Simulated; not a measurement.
Sb:
```yaml
crystal:
  lattice:
    - [3.09821, 0.00000, 0.00000]
    - [-1.54910, 2.68313, 0.00000]
    - [0.00000, 0.00000, 26.00000]
  atoms:
    - { symbol: Sb, position: [0.00000, 0.00000, 0.50000] }
```
The layer is periodic in x and y and isolated along z.

In-plane strain on the r²SCAN+D4-relaxed layer, atoms relaxed; plane-wave PAW r²SCAN+D4. Strained cells keep their symmetry and size, so buckling under compression is not allowed; words on stability below refer to the unstrained layer.

```csv
strain x / y (%),ΔE (meV/atom),tension xx (N/m),tension yy (N/m),work function (eV)
-4 / -4,83.8,-4.56,-4.56,4.58
-2 / -2,19.2,-1.98,-1.98,4.66
-1 / 0,1.4,-0.56,-0.43,4.71
0 / 0,0.0,0.00,0.00,4.73
1 / 0,0.5,0.12,0.40,4.74
2 / 2,12.8,1.11,1.11,4.78
4 / 4,48.2,2.23,2.23,4.83
```

Space group P6/mmm (flat triangular-type). The layer was typed in or built on a layer type; whether it exists free-standing was not checked. It is flat by the symmetry kept. Symmetry was held in the r²SCAN+D4 relaxation; whether a distortion lowers the energy is not shown. Spin–orbit coupling is left out wherever it is not named.

Potentials: the later of the program's two PAW sets.
